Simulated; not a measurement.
ZnSe (rock salt, a high-pressure phase), conventional cell a = 5.270 Å, b = 5.270 Å, c = 5.270 Å, α = 90.00°, β = 90.00°, γ = 90.00°. The calculation uses the primitive cell of 2 atoms, to which meshes and values per cell refer.

Equation-of-state scan: isotropic scaling of the cell above, V₀ being its volume. Symmetry pins the atoms to their sites.

Method: PBEsol (plane waves to 420 eV, PAW, scalar-relativistic). k mesh 15×15×15 (Γ-centred), Fermi-Dirac smearing 0.05 eV. Energies are smeared free energies. The relaxation of ZnSe began in Pnma and ended in this group. ZnSe was placed on the given prototype; in this space group it isn't among the measured cells at hand, but ZnSe is known to take the rock-salt structure under high pressure; the measured ambient cells at hand have space group No. 186 or 216. ZnSe was relaxed with its symmetry unable to fall. ΔE is measured from the relaxed starting cell.

**Question.** Give the computed ΔE (eV/atom) at V/V₀ = 0.940, 0.952, 0.988, 1.012, 1.024, 1.036, 1.048, 1.060.

**Answer.** 
```tsv
V/V₀	ΔE (eV/atom)
0.940	0.019
0.952	0.012
0.988	0.001
1.012	0.001
1.024	0.003
1.036	0.006
1.048	0.010
1.060	0.015
```

(A scan under strain: stresses follow from slopes of the energy per volume, elastic moduli from its curvatures.)
